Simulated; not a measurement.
**Question.** Each is relaxed and computed with plane-wave PAW PBEsol. Which is the only metal?
A) SiBCN, P3m1 (B on 1b, Si on 1c, C on 1b, N on 1c)
B) SiNi2, Pnma (Si on 4c, Ni on 4c, Ni on 4c)
C) CdSiN2, R-3m (Cd on 3a, Si on 3b, N on 6c)
D) SiO2, P4_2/nmc (Si on 2a, O on 4d)

**Answer.** B, SiNi2, Pnma (Si on 4c, Ni on 4c, Ni on 4c). SiNi2: metal; SiO2: gap 5.04 eV (indirect); SiBCN: gap 2.40 eV (indirect); CdSiN2: gap 1.26 eV (indirect). Constructed cells (a structure type filled with these elements, in neither database checked): SiO2, P4_2/nmc (Si on 2a, O on 4d). Typed or built starts, not in the databases checked: SiBCN, P3m1 (B on 1b, Si on 1c, C on 1b, N on 1c); CdSiN2, R-3m (Cd on 3a, Si on 3b, N on 6c). Not the usual ambient phase: SiO2, P4_2/nmc (Si on 2a, O on 4d). All cells were relaxed under the symmetry of their starts (and spin orders); stability against distortions was not tested throughout. Rows with no word on spin ran without spin polarisation. Spin–orbit coupling is left out wherever it is not named.

Potentials: the earlier of the program's two PAW sets. The files were generated under PBE; for other functionals the program regenerates the frozen cores, and for LDA and PBEsol the local potential too.
